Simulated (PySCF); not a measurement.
C4H5NS (SMILES Cc1cscn1): values from several kinds of calculation

**Molecular properties.** Dipole moment: 1.22 D (PBE/def2-TZVP, PySCF) [1]. Dipole moment: 1.25 D (PBE0/def2-TZVP, PySCF) [1]. Highest occupied level: -5.91 eV (PBE/def2-TZVP, PySCF) [1]. Highest occupied level: -6.92 eV (PBE0/def2-TZVP, PySCF) [1]. Mean static polarisability: 70.9 bohr³ (PBE/def2-TZVP, PySCF) [1]. Mean static polarisability: 69.0 bohr³ (PBE0/def2-TZVP, PySCF) [1]. Orbital gap: 4.21 eV (PBE/def2-TZVP, PySCF) [1]. Orbital gap: 6.12 eV (PBE0/def2-TZVP, PySCF) [1].

[1] gas phase, geometry PBE-D3(BJ)/def2-SVP.

Read each number with its level of theory.
